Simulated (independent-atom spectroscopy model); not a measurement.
**Electron backscattering and penetration of GeSb₄Te₇**

Material: GeSb₄Te₇, density 6.146 g/cm³ (from a DFT-relaxed cell). Monte Carlo simulation with 6000 electron tracks, free-atom Dirac elastic cross sections and the Joy-Luo stopping power; no straggling, secondaries or channelling.

Beam tilt 0° from the normal.

| beam (keV) | backscatter coefficient | mean exit energy / beam energy | depth holding 99 % of tracks (nm) | median deposition depth (nm) | radius holding 90 % of exits (nm) |
| --- | --- | --- | --- | --- | --- |
| 3 | 0.39 | 0.72 | 92 | 27 | 42 |
| 15 | 0.41 | 0.74 | 1000 | 300 | 530 |
| 30 | 0.42 | 0.74 | 3000 | 900 | 1700 |

Run: 1.9 s of CPU time on 1 thread of Intel(R) Xeon(R) Processor @ 2.60GHz (shared host), peak memory 0.87 GiB.
